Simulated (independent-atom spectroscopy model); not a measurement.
Model calculation of the angle-resolved photoelectron peak ratio of a uniform film on a substrate, with effective attenuation lengths from TPP-2M inelastic mean free paths (nominal band gaps) corrected for elastic scattering by the single-scattering albedo, Dirac-Hartree-Slater cross sections, magic-angle geometry in the dipole approximation. Angles are from the surface normal. Film V (5.89 g/cm³) on InP (4.81 g/cm³), photon energy 1486.7 eV, peaks V 2p3/2 (film) and In 3d5/2 (substrate).

Attenuation lengths: 1.51 nm for the film peak in the film, 1.60 nm for the substrate peak in the film and 1.98 nm in the substrate.

Q: The model is R = R∞·[1 − exp(−d/(L_f cos θ))]/exp(−d/(L_s cos θ)), with L_f and L_s the lengths of the film and substrate peaks in the film, and R∞ = 1.264 the ratio of the two bulk signals. How thick is the film?

```tsv
emission angle (°)	film/substrate ratio
0	13.4
10	14.0
20	15.9
30	20.1
40	29.6
45	38.9
50	55.4
55	88.3
```

A: d = 3.9 nm. At normal emission 1 − exp(−d/L_f) = 0.925 and exp(−d/L_s) = 0.0870, which gives R ≈ 13.4.
